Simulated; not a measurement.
**Property card for PbI2**

PbI2:
```xyz
6
Lattice="2.2970 1.3261 14.2837 -2.2970 1.3261 14.2837 0.0000 -2.6523 14.2837" Properties=species:S:1:pos:R:3 pbc="T T T"
Pb     0.0000     0.0000     0.0000
Pb     0.0000     0.0000    21.4256
I      0.0000     0.0000    37.5796
I      0.0000     0.0000     5.2716
I      0.0000     0.0000    30.4375
I      0.0000     0.0000    12.4137
```

Space group R-3m (No. 166); conventional cell a = b = 4.5939 Å, c = 42.8512 Å, α = β = 90.00°, γ = 120.00°.

Method: r²SCAN+D4 (plane waves, PAW). Structure relaxed to zero pressure with the same functional. Other levels are named where they apply.

Cell and energy:

```json
{
  "volume_per_atom": "43.51 Å³",
  "density": "5.86 g/cm³",
  "Formation energy from the elements (no fitted shifts)": "-753 meV/atom"
}
```

Electronic structure:

```json
{
 "band_gap": "2.68 eV (direct)",
 "valence_band_maximum": "at Γ",
 "conduction_band_minimum": "at Γ",
 "electron_effective_mass": "0.26, 0.26, 1.8 mₑ (principal values)",
 "Electron effective mass with spin–orbit coupling": "0.27, 0.27, 2.5 mₑ (principal values)",
 "hole_effective_mass": "0.65, 2.0, 2.0 mₑ (principal values)",
 "Hole effective mass with spin–orbit coupling": "0.71, 0.78, 0.78 mₑ (principal values)",
 "HSE06 gap on the r²SCAN+D4 cell": "3.00 eV",
 "Gap with spin–orbit coupling": "1.81 eV"
}
```

Mechanics:

```json
{
  "Bulk modulus (Birch–Murnaghan fit)": "11.2 GPa",
  "Pressure derivative B′": "10.1",
  "Elastic constants (relaxed ions, GPa)": "C11 = 25.2, C12 = 8.9, C13 = 7.2, C14 = -1.3, C33 = 15.3, C44 = 4.8",
  "mechanical_stability": "stable (all eigenvalues of C positive)",
  "hill_bulk_and_shear_moduli": "12.1 and 6.1 GPa",
  "Young's modulus": "15.6 GPa",
  "Poisson's ratio": "0.28",
  "debye_temperature_from_the_elastic_constants": "95.9 K"
}
```

Charges:

```json
{
  "bader_charges": "Pb +1.01, I -0.50 e"
}
```

The first step of the workflow began from a Materials Project structure, measured or hypothetical; the Crystallography Open Database files this formula in space group No. 166, but the cells were not matched. It is not the phase usual at ambient conditions (space group No. 164). The cell was relaxed with r²SCAN+D4 under the symmetry of its start; its stability against distortions is not shown here. The references are the lowest solids computed at this level, not always the standard phases. Scalar-relativistic: spin–orbit coupling is off unless named, which matters more the heavier the elements.

Potentials: the later of the program's two PAW sets.
